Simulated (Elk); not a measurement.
**TiRe with the speed of light scaled**

```yaml
crystal:
  lattice:
    - [3.11800, 0.00000, 0.00000]
    - [0.00000, 3.11800, 0.00000]
    - [0.00000, 0.00000, 3.11800]
  atoms:
    - { symbol: Ti, position: [0.50000, 0.50000, 0.50000] }
    - { symbol: Re, position: [0.00000, 0.00000, 0.00000] }
```

The cell is entry 1523516 of the Crystallography Open Database, unrelaxed.

All numbers are LDA results (scalar-relativistic) from Elk 11.2.3 (with local patches), with a Γ-centred 10×10×10 k mesh, Fermi–Dirac smearing of 0.054 eV, R·Kmax = 7.5, lmax = 8, sphere radii Ti 2.23, Re 2.61 bohr, no spin polarisation. Methods: all-electron APW+lo with Dirac cores.

Spin–orbit coupling is left out of the bands (the Dirac cores keep it), which matters for the heavy atoms. Elk's basis wasn't converged run by run.

The speed of light is multiplied by the factor in the first column at a fixed cell: 100 is the non-relativistic limit, and factors under 1 make relativity stronger than in nature. Core levels are depths below the Fermi level (valence top where gapped); d and s states are counted within 12 eV under the Fermi level.

| c/c0 | N(EF), interpolated DOS (states/eV/atom) | Re 4s (eV) | Re 4p splitting (eV) | centre of filled d (eV) | filled s in the sphere (e) | sphere electrons − Z, Re |
| --- | --- | --- | --- | --- | --- | --- |
| 0.8 | 0.92 | 669.1 | 134.14 | -1.84 | 0.71 | -1.396 |
| 1 | 0.85 | 591.9 | 73.11 | -1.94 | 0.56 | -1.369 |
| 2 | 0.91 | 515.3 | 15.22 | -2.09 | 0.42 | ? |
| 3 | 0.92 | 503.4 | ? | -2.12 | 0.40 | -1.285 |
| 100 | 0.92 | 494.4 | 0.01 | -2.14 | 0.39 | -1.272 |

(1) What belongs in the row "2", column "sphere electrons − Z, Re"?

(2) Give the missing entry: row "3", column "Re 4p splitting (eV)".

(3) How does the Re 4p splitting scale with c?

Results:

(1) -1.301.

(2) 6.56.

(3) From c/c0 = 0.8 to 3 it falls from 134.14 to 6.56 eV, a power of c^-2.28. First-order theory gives c^−2; the excess comes from higher orders in (Z/c)², which pull the p1/2 state in.

Cost: 5 timed runs behind this (inputs of 2 atoms) needed 29 to 31 s of wall time each (median 31 s), on one thread of Arm Neoverse V1. Launch command: `OMP_NUM_THREADS=1 elk`. The hosts were shared, so the times are rough.
